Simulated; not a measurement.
In r²SCAN (plane waves, PAW), SiO2 in the tetragonal phase (P4_32_12; Si on 4a, O on 8b) relaxes to a = 4.982 Å, c = 6.920 Å. Si has 4 nearest neighbours from 1.61 Å (tetrahedral); O has 2 nearest neighbours from 1.61 Å (bent). Against the elements it lies at -2.98 eV/atom, with no fitted shifts.

The Kohn–Sham gap is 6.35 eV (direct). The valence maximum lies at Γ and the conduction minimum at Γ. The screened hybrid HSE06 puts the gap at 7.51 eV. Electrons at the band edge weigh 0.53 mₑ (isotropic). The hole mass is 1.7, 2.0, 2.0 mₑ (principal values).

An equation-of-state fit gives a bulk modulus of 15.0 GPa. The relaxed-ion elastic constants in GPa are C11 = 58.1, C12 = 4.4, C13 = -8.8, C33 = 46.8, C44 = 75.1, C66 = 27.7. The elastic constants imply a Debye temperature near 560 K. Perturbation theory gives ε∞ = 2.21 (xx = yy), 2.20 (zz). Letting the ions move raises it to ε0 = 4.00 (xx = yy), 3.79 (zz). Born charges are Si +3.34, O -1.67 e. Without the LO–TO term the highest mode at Γ lies at 35.95 THz. Bader charges are Si +3.37, O -1.68 e.

The first step of the workflow began from a Materials Project structure, measured or hypothetical; the Crystallography Open Database files this formula in space group No. 96, but the cells were not matched. It is not the phase usual at ambient conditions (space group No. 92, 152, 154). The cell was relaxed with r²SCAN under the symmetry of its start; its stability against distortions is not shown here. The references are the lowest solids computed at this level, not always the standard phases (solids in place of the gases).

Potentials: the earlier of the program's two PAW sets. The files were generated under PBE; for other functionals the program regenerates the frozen cores, and for LDA and PBEsol the local potential too.
